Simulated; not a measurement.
VSb:
```
VSb
1.0
    4.07416     0.00000     0.00000
   -2.03708     3.52832     0.00000
    0.00000     0.00000     5.50227
V Sb
2 2
Direct
  0.00000   0.00000   0.00000
  0.00000   0.00000   0.50000
  0.66667   0.33333   0.25000
  0.33333   0.66667   0.75000
```
The run started spin-polarised and ended ferromagnetic.

Relaxed with PBEsol.

Which orbitals make up the states near the Fermi level in DFT-PBEsol with PAW potentials?

Within 0.5 eV of the Fermi level: V 3d 89 %, Sb 5p 6 %. Projections are on Löwdin-orthogonalised atomic valence shells; empty p or d shells of many metals are not among them.

Tabulate the density of states.

States/eV per cell of 4 atoms, in 0.25 eV bins, energy from the Fermi level.

```
E (eV)  total  V 3d  Sb 5p  V 4s
------  -----  ----  -----  ----
-7.85    0.00  0.00   0.00  0.00
-7.60    0.00  0.00   0.00  0.00
-7.35    0.00  0.00   0.00  0.00
-7.10    0.00  0.00   0.00  0.00
-6.85    0.00  0.00   0.00  0.00
-6.60    0.00  0.00   0.00  0.00
-6.35    0.00  0.00   0.00  0.00
-6.10    0.00  0.00   0.00  0.00
-5.85    0.00  0.00   0.00  0.00
-5.60    0.00  0.00   0.00  0.00
-5.35    0.49  0.06   0.33  0.07
-5.10    1.56  0.20   1.07  0.22
-4.85    2.42  0.32   1.69  0.28
-4.60    2.63  0.40   1.86  0.22
-4.35    2.08  0.36   1.43  0.15
-4.10    1.59  0.33   1.03  0.11
-3.85    1.78  0.42   1.12  0.12
-3.60    1.84  0.45   1.16  0.12
-3.35    1.79  0.49   1.11  0.10
-3.10    2.60  0.90   1.50  0.10
-2.85    3.39  1.25   1.90  0.12
-2.60    4.18  1.55   2.36  0.13
-2.35    3.71  1.40   2.09  0.09
-2.10    3.57  1.49   1.90  0.05
-1.85    5.04  2.52   2.25  0.08
-1.60    4.64  2.36   2.00  0.08
-1.35    3.78  2.23   1.38  0.05
-1.10    3.05  2.18   0.72  0.05
-0.85    1.85  1.58   0.19  0.02
-0.60    2.36  2.10   0.17  0.02
-0.35    6.34  5.80   0.27  0.10
-0.10    3.65  3.27   0.21  0.04
0.15     3.29  2.91   0.22  0.03
0.40     3.41  2.95   0.25  0.07
0.65     5.26  4.66   0.29  0.11
0.90     6.80  6.07   0.36  0.09
1.15     4.73  3.96   0.46  0.07
1.40     4.64  3.67   0.58  0.11
1.65     3.44  2.69   0.46  0.07
1.90     4.01  3.24   0.50  0.06
2.15     4.19  2.96   0.81  0.05
2.40     2.62  1.65   0.65  0.04
2.65     2.50  1.44   0.69  0.05
2.90     3.57  1.91   1.08  0.08
3.15     2.18  1.01   0.81  0.05
3.40     2.83  1.23   1.12  0.09
3.65     2.22  0.92   0.95  0.08
3.90     2.28  0.87   1.05  0.09
4.15     2.22  0.81   1.10  0.08
4.40     1.95  0.69   0.96  0.10
4.65     1.13  0.35   0.55  0.08
4.90     0.84  0.18   0.31  0.12
```

Space group P6_3/mmc (NiAs type). The first step of the workflow began from a Materials Project structure, measured or hypothetical; the Crystallography Open Database copy checked does not list it. Whether it is the stable phase at ambient conditions was not checked. Symmetry was held in the PBEsol relaxation; its stability against distortions is not shown here. The final state is ferromagnetic, chosen from 5 collinear starts compared on coarse meshes (ties went to the first, and starts can fall back to one state), not a proven ground state. The program gave a warning on the electronic state, which may not be the lowest. Scalar-relativistic: spin–orbit coupling is off unless named, which matters more the heavier the elements.

Potentials: the later of the program's two PAW sets.
